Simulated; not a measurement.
RhI3:
```xyz
8
Lattice="6.8201 0.0000 0.0000 -3.4101 5.9064 0.0000 0.0000 0.0000 32.0000" Properties=species:S:1:pos:R:3 pbc="T T F"
I      4.4026     0.0000    17.5130
I      1.2088     2.0937    17.5130
I     -2.2013     3.8127    17.5130
Rh     3.4101     1.9688    16.0000
Rh     0.0000     3.9376    16.0000
I      2.4176     0.0000    14.4870
I      2.2013     3.8127    14.4870
I     -1.2088     2.0937    14.4870
```
Free-standing layer in the xy plane with vacuum along z and no interaction between images.

In-plane strain on the r²SCAN+D4-relaxed layer, atoms relaxed; r²SCAN+D4 in a plane-wave PAW code. Band edges on the k-mesh, from the upper vacuum level. Strained cells keep their symmetry and size, so buckling under compression is not allowed; words on stability below refer to the unstrained layer.

```
strain x / y (%)  ΔE (meV/atom)  tension xx (N/m)  tension yy (N/m)  thickness (Å)  VBM (eV)  CBM (eV)
----------------  -------------  ----------------  ----------------  -------------  --------  --------
-4 / -4                    25.8             -2.24             -2.24           3.13     -5.61     -4.27
-2 / -2                     6.1             -1.02             -1.02           3.07     -5.75     -4.28
-1 / 0                      0.6             -0.38             -0.10           3.04     -5.82     -4.31
0 / 0                       0.0              0.00              0.00           3.03     -5.86     -4.33
1 / 0                       0.6              0.36              0.10           3.02     -5.86     -4.34
2 / 2                       5.6              0.86              0.86           2.98     -5.92     -4.39
4 / 4                      21.6              1.59              1.59           2.94     -5.97     -4.49
```

Space group P-31m (honeycomb of octahedra). The layer was cut from a bulk entry of the Materials Project (measured or hypothetical); whether that bulk phase is the ambient one, and whether the layer has been isolated, was not checked. Symmetry was held in the r²SCAN+D4 relaxation; its stability against distortions is not shown here. The run is not spin-polarised. Spin–orbit coupling is left out wherever it is not named.

Potentials: the later of the program's two PAW sets.

Edges and masses are those of Kohn–Sham bands, whose gap is no quasiparticle gap.
